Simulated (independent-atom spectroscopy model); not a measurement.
## Data sheet for Hg₃S₂F₂ from an independent-atom model

Density 8.669 g/cm³ (from a cell in the Crystallography Open Database); formula mass 704 g/mol; mass fractions Hg 85.5 %, S 9.1 %, F 5.4 %.

**Photoelectron survey.** Peak areas are calculated for a homogeneous solid (computed cross sections, dipole angular factors, TPP-2M paths, tabulated binding energies of the elements, no chemical shifts). The TPP-2M gap parameter is set to 0, which shortens the paths if the solid is an insulator. Listed are full shells bound by more than 14 eV, with kinetic energy above 150 eV and area above 1 % of the strongest (a doublet is listed only if both partners pass the cuts on binding and kinetic energy, and then whole if its stronger partner passes 1 %); Auger lines and the 2s levels of N, O and F are left out, and shallow levels are bands in real solids.

Conditions: photon energy 1486.7 eV, 60° between source and analyser.

| binding energy (eV) | assignment | relative intensity |
| --- | --- | --- |
| 64.5 | Hg 5p3/2 | 11.7 |
| 83.1 | Hg 5p1/2 | 4.8 |
| 99.9 | Hg 4f7/2 | 99.4 |
| 104.0 | Hg 4f5/2 | 78.0 |
| 127.0 | Hg 5s | 4.9 |
| 162.5 | S 2p3/2 | 6.7 |
| 163.6 | S 2p1/2 | 3.4 |
| 230.9 | S 2s | 8.9 |
| 358.8 | Hg 4d5/2 | 100.0 |
| 378.2 | Hg 4d3/2 | 67.0 |
| 576.6 | Hg 4p3/2 | 43.2 |
| 680.2 | Hg 4p1/2 | 13.9 |
| 685.4 | F 1s | 19.6 |
| 802.2 | Hg 4s | 11.7 |

**Electron mean free paths.** Computed with TPP-2M (inelastic) and free-atom Dirac partial waves (elastic, transport); the effective attenuation length for overlayers is L = λ(1 − 0.738 ω) with albedo ω = λ/(λ + λ_tr). The TPP-2M gap parameter is set to 0, which shortens the paths if the solid is an insulator. Both formulas are extrapolated above 2 keV.

TPP-2M valence count per formula unit: 62; free-electron plasmon energy 25.2 eV.

| energy (eV) | inelastic λ (nm) | elastic (nm) | transport (nm) | albedo | attenuation length (nm) |
| --- | --- | --- | --- | --- | --- |
| 100 | 0.461 | 0.313 | 0.905 | 0.337 | 0.346 |
| 200 | 0.586 | 0.430 | 1.89 | 0.237 | 0.484 |
| 516 | 1.03 | 0.797 | 3.24 | 0.242 | 0.848 |
| 2000 | 2.82 | 1.67 | 10.8 | 0.207 | 2.39 |
| 3000 | 3.90 | 2.10 | 17.6 | 0.181 | 3.37 |
| 5000 | 5.91 | 2.83 | 34.3 | 0.147 | 5.27 |
| 6880 | 7.70 | 3.43 | 53.6 | 0.126 | 6.99 |
| 8000 | 8.74 | 3.76 | 66.2 | 0.117 | 7.99 |

**Core-loss edges.** Simulated for a thin specimen: atoms × partial cross section (first Born approximation, Dirac-Hartree-Slater continuum), single scattering, no white lines or giant resonances. Listed are K, p, d and f edges from 35 to 3200 eV; where a pair is split by more than 0.35 of the window only the lower edge is given, and overlap of windows is ignored.

Conditions: 100 keV beam, collection semi-angle 20 mrad, window 100 eV.

```tsv
edge (eV)	assignment	relative intensity	cross section (b)
64	Hg O2,3	100.0	97000
100	Hg N6,7	31.1	30100
162	S L2,3	46.9	68300
359	Hg N4,5	3.2	3060
577	Hg N3	0.92	894
685	F K	0.82	1190
2295	Hg M5	0.14	133
2472	S K	0.024	34.5
2847	Hg M3	0.028	26.9
```

**X-ray optical constants.** Calculated from Henke scattering factors for independent atoms, n = 1 − δ + iβ; rough below about 100 eV and near edges. The attenuation length counts photoabsorption alone, and no critical angle is given where β exceeds 0.3 δ.

```csv
hν (eV),δ,β,attenuation length (μm),critical angle (°)
183.3,8.908e-03,6.688e-03,0.0805,–
277,4.383e-03,5.271e-03,0.0676,–
316,3.969e-03,4.699e-03,0.0664,–
990,1.049e-03,4.485e-04,0.222,–
1253.6,6.865e-04,2.169e-04,0.363,–
2984.3,1.352e-04,5.892e-05,0.561,–
4910,5.903e-05,1.166e-05,1.72,0.623
5414.7,4.884e-05,8.256e-06,2.21,0.566
10500,1.268e-05,7.703e-07,12.2,0.288
```

The total electron density is 2.15 per Å³.
